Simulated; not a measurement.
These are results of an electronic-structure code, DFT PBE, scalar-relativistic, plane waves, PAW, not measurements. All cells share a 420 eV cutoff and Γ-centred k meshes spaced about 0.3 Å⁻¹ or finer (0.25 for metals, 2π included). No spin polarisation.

A search for Al₆W relaxed 30 candidates briefly (structure types from databases with the species swapped, cells proposed by chemical analogy and random cells on Wyckoff sites, of up to 14 atoms) and refined the best few, then tested the leader with random kicks and phonons.

Energies over the elements count from the elements' standard structures at the same level, with no fitted energy shifts.

Question: What is the best cell found for Al₆W?

Answer: Space group P4/mmm (No. 123), tetragonal, a = 5.622 Å, c = 3.755 Å. Al on a site of symmetry m2m is surrounded by 8 Al at 2.72–2.90 Å and 2 W at 2.78 Å; around Al on a site of symmetry mmm lie 8 Al at 2.73 Å and 2 W at 2.81 Å; W has 12 Al at 2.78–2.81 Å. It came from a random cell (P4mm). The next of the refined candidates, in P6_3/m (No. 176), is level with it within the noise. Its energy over the elements is −0.08 eV/atom, and it has no gap on the mesh. Its phonons show no imaginary mode on the q points computed. With its atoms moved at random it came back. 1 other screened cell within 0.15 eV/atom of the leader went unrefined.

```
Al W
1.0
     5.62217    0.00000    0.00000
     0.00000    5.62217    0.00000
     0.00000    0.00000    3.75515
Al W
6 1
Direct
  0.75767 0.75767 0.00000
  0.24233 0.24233 0.00000
  0.24233 0.75767 0.00000
  0.75767 0.24233 0.00000
  0.50000 0.00000 0.50000
  0.00000 0.50000 0.50000
  0.50000 0.50000 0.50000
```

It is the lowest that this search found, not a proven ground state; larger cells weren't tried, and a mixture of other phases may lie lower. Spin–orbit coupling, which can matter for W, is left out. The runs of the search kept here took about 31 CPU minutes on Intel(R) Xeon(R) 6975P-C (Granite Rapids), a shared host. Some structure types and database cells were kept out of the candidates from the start, so a known form may be missing.
